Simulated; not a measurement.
TlF and its competing phases

Method: DFT PBE, scalar-relativistic, plane waves, PAW. All cells share a 420 eV cutoff and Γ-centred k meshes spaced at most about 0.3 Å⁻¹ (2π included). No spin polarisation.

Formation energies are uncorrected and refer to the elements' standard structures at the same level (F₂ as a molecule).

Temperature and zero-point effects are left out. Weakly bound directions are ill-defined at this level, which has no dispersion term (Pbcm), and this can change margins and order among such cells. Spin–orbit coupling, which can matter for Tl, is left out.

The competitors are the elements and 3 reference phases of this chemical system (from databases or known types: Tl3F, TlF, TlF3), relaxed at the same level; other known phases may be missing.

The candidate was reached from: ordered vacancies on the anion sites of fluorite.

```
Tl F
1.0
     3.96131    0.00000    0.00000
     0.00000    3.96131    0.00000
     0.00000    0.00000    7.22078
Tl F
2 2
Direct
  0.00000 0.50000 0.00000
  0.50000 0.00000 0.50000
  0.50000 0.50000 0.25000
  0.50000 0.50000 0.75000
```

Question: Is it stable, and against what?

Answer: Not the lowest form: another structure of the same formula lies lower. Its formation energy is -1.611 eV/atom. The lowest competing phase at this composition is this:

```json
{"phase": "TlF", "space group": "Pbcm (No. 57)", "source": "Materials Project", "share of atoms": "1.0000", "ΔE_f (eV/atom)": "-1.731"}
```

The candidate lies 120 meV/atom above this phase. The candidate matches no cell in the subsets of the Crystallography Open Database and the Materials Project at hand. It is metastable at best. Shaken at random and relaxed again it fell by 123 meV/atom, so it probably isn't a firm minimum.
